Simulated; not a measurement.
A starting guess for SnO:

```
CELL_PARAMETERS angstrom
      0.00000     2.55955     2.55955
      2.55955     0.00000     2.55955
      2.55955     2.55955     0.00000
ATOMIC_POSITIONS crystal
  O  0.75000 0.75000 0.75000
  Sn 0.00000 0.00000 0.00000
```

Task: What pressure does plane-wave PAW PBE find here?

Result: 17.6 GPa.

Task: Cell and atoms are relaxed under the start's symmetry. What changes?

Result: The volume grows by 22.9 % and the energy changes by -175 meV/atom; space group F-43m. Structure at the end of this first relaxation, on a coarse k-mesh:
```
CELL_PARAMETERS angstrom
      0.00000     2.74184     2.74184
      2.74184     0.00000     2.74184
      2.74184     2.74184     0.00000
ATOMIC_POSITIONS crystal
  O  0.75000 0.75000 0.75000
  Sn 0.00000 0.00000 0.00000
```

The cell is a constructed one: a structure type filled with these elements; neither database checked (COD, Materials Project) lists it. It is not the phase usual at ambient conditions (space group No. 129). The cell was relaxed with PBE under the symmetry of its start; whether a distortion lowers the energy is not shown. Scalar-relativistic: spin–orbit coupling is off unless named, which matters more the heavier the elements.

Potentials: the later of the program's two PAW sets.
